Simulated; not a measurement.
Hf₂O₃:
```
CELL_PARAMETERS angstrom
      3.53122     0.00000     0.00000
      0.00000     3.53122     0.00000
      0.00000     0.00000     4.99688
ATOMIC_POSITIONS crystal
  Hf 0.50000 0.00000 0.74987
  Hf 0.00000 0.50000 0.25013
  O  0.00000 0.00000 0.00000
  O  0.50000 0.50000 0.00000
  O  0.00000 0.00000 0.50000
```

Relaxed with PBEsol. Special points in fractions of this cell's reciprocal vectors: Γ (0.000, 0.000, 0.000); X (0.000, 0.500, 0.000); M (0.500, 0.500, 0.000); Z (0.000, 0.000, 0.500); R (0.000, 0.500, 0.500); A (0.500, 0.500, 0.500).

### Question
List the band energies nearest the Fermi level at these points for plane-wave PAW PBEsol with spin–orbit coupling.

### Answer
In eV from the Fermi level; about four levels below and three above (degenerate sets whole), none deeper than 8.9 eV; points with the same levels are listed once.

```tsv
k	below	above
Γ	-3.44 -3.44 -2.32 -2.32	0.62 0.62 1.24 1.24
X	-4.06 -4.06 -0.41 -0.41	0.61 0.61 1.22 1.22
M	-3.85 -3.85 -1.53 -1.53	0.50 0.50 0.60 0.60
Z	-0.46 -0.46 -0.21 -0.21	1.91 1.91 2.04 2.04
R	-5.19 -5.19 -4.95 -4.95	0.03 0.03 1.51 1.51
A	-3.93 -3.93 -1.59 -1.59	0.92 0.92 1.10 1.10
```

Space group P-4m2. The start of the workflow was typed in or built on a structure type; neither database checked (COD, Materials Project) lists it. Its standing as an ambient phase is unchecked. Symmetry was held in the PBEsol relaxation; whether a distortion lowers the energy is not shown. No spin polarisation was allowed.

Potentials: the earlier of the program's two PAW sets. The files were generated under PBE; for other functionals the program regenerates the frozen cores, and for LDA and PBEsol the local potential too.
